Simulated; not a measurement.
MgRh (CsCl type), relaxed with LDA (plane waves, PAW): a = b = c = 3.048 Å, α = β = γ = 90.00°.

```
Item            Result
--------------  ------
ΔH_f (eV/atom)   -0.41
```

Q: The same phase is relaxed and computed with r²SCAN in the same code. What are the cell and these values now?

A: a = 3.0907 Å, b = 3.0907 Å, c = 3.0907 Å, α = 90.00°, β = 90.00°, γ = 90.00°.

ΔH_f (eV/atom): -0.47

Standing as an ambient phase not checked: MgRh, CsCl type. All cells were relaxed under the symmetry of their starts (and spin orders); stability against distortions was not tested throughout. Rows with no word on spin ran without spin polarisation. Scalar-relativistic: spin–orbit coupling is off unless named, which matters more the heavier the elements.

Potentials: the later of the program's two PAW sets.

The program is a plane-wave DFT code.

Formation energies count from the lowest solids of the elements computed at the same level, not from gases.
